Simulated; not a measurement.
# MgFeO3: relaxation step by step

A trial structure of MgFeO3 was built thus: random cell by space group and Wyckoff sites (Cmmm, No. 65). Its size is a rough estimate.

```xyz
5
Lattice="2.3447 -2.4832 0.0000 2.3447 2.4832 0.0000 0.0000 0.0000 5.6808" Properties=species:S:1:pos:R:3 pbc="T T T"
Mg    2.3447    0.0000    0.0000
Fe    0.0000    0.0000    0.0000
O     2.3447    0.0000    1.6234
O     2.3447    0.0000    4.0575
O     0.0000    0.0000    2.8404
```

Theory: DFT PBE, scalar-relativistic, plane waves, PAW. Cutoff 420 eV, Gaussian smearing, Γ-centred meshes. Cell and atoms relax first on a coarse mesh and then on a finer one. In between, the cell is made exact in the group found at 0.06 Å. In metals the finer mesh still leaves noise of several meV/atom or more. The steps can't lower the symmetry of their start. Collinear spin, starting moments Fe 4.0 μB.

Steps on the 6×6×4 mesh (5 atoms, 18 steps). The free energy counts from the last step; the plane-wave basis is renewed at times, which shifts energy and pressure.

```
step  ΔF (meV/atom)  V (Å³/atom)  P (GPa)  largest force component (eV/Å)
   1         1113.6        13.23    19.15                           5.090
   2          945.9        13.87     9.97                           3.173
   3          737.4        14.06     1.29                           3.980
   4          387.9        13.64    -1.65                           4.546
   5          266.0        13.22     8.78                           8.893
   6          202.6        14.66    -6.73                           2.304
   7          157.7        14.23    -1.81                           1.376
   8          153.0        14.09    -0.02                           0.022
   9           84.0        14.09     5.33                           0.133
  10           47.1        15.13     3.31                           0.025
  11           37.7        16.24     0.35                           0.019
  12           39.0        16.49    -0.02                           0.023
  13           12.2        16.49     1.44                           0.037
  14            8.2        17.13     0.85                           0.010
  15            9.4        17.94     0.04                           0.014
  16            1.1        17.94     0.26                           0.010
  17            1.9        18.43     0.18                           0.025
  18            0.0        18.43     0.22                           0.025
```

The relaxed structure, after a last relaxation on the converged mesh:

```yaml
crystal:
  lattice:
    - [4.52342, 0.00000, 0.00000]
    - [0.00000, 4.52342, 0.00000]
    - [0.00000, 0.00000, 4.56658]
  atoms:
    - { symbol: Mg, position: [0.50000, 0.50000, 0.00000] }
    - { symbol: Fe, position: [0.00000, 0.00000, 0.00000] }
    - { symbol: O, position: [0.50000, 0.50000, 0.36477] }
    - { symbol: O, position: [0.50000, 0.50000, 0.63523] }
    - { symbol: O, position: [0.00000, 0.00000, 0.50000] }
```

The symmetry goes from Cmmm (No. 65) to P4/mmm (No. 123). The volume per atom grows by 41.2 %, from 13.2 to 18.7 Å³. The shortest distance goes from 1.62 Å (Mg–O) to 1.24 Å (O–O). The energy falls by about 1.1 eV/atom (the start's value is from the coarse mesh). Mg is surrounded by 2 O at 1.67 Å; around Fe lie 2 O at 2.28 Å; around O on a site of symmetry 4mm lie 1 O at 1.24 Å and 1 Mg at 1.67 Å; 1 more site not described.

```json
{
 "Volume per atom": "18.69 Å³",
 "Density": "2.28 g/cm³",
 "Formation energy": "+0.40 eV/atom",
 "Gap on the 8×8×8 mesh of the 5-atom cell": "0 eV (a metal)",
 "Net moment per atom": "0.82 μB",
 "Moment by site": "Fe 3.1; O 0.2 (×2), 0.3 μB"
}
```

The zero of energy is the elements' standard structures at the same level (O₂ as a molecule); no fitted shifts are applied.

The last run used collinear spin and Gaussian smearing of 0.10 eV. In such compounds of Fe a zero gap at this level may well be an artefact, since no Hubbard U is applied. The magnetic state reached may not be the lowest. Symmetry constrained the relaxation, so the result can be a saddle point. In all, the 3 runs took 4.1 min on 1 thread of Intel(R) Xeon(R) 6975P-C (Granite Rapids), on a shared host. Another cell of MgFeO3 relaxed alike, in P-6m2, lies 0.98 eV/atom lower, so this cell isn't the stable form at this level. Site moments count only spheres around the atoms; the net moment includes the space between them.
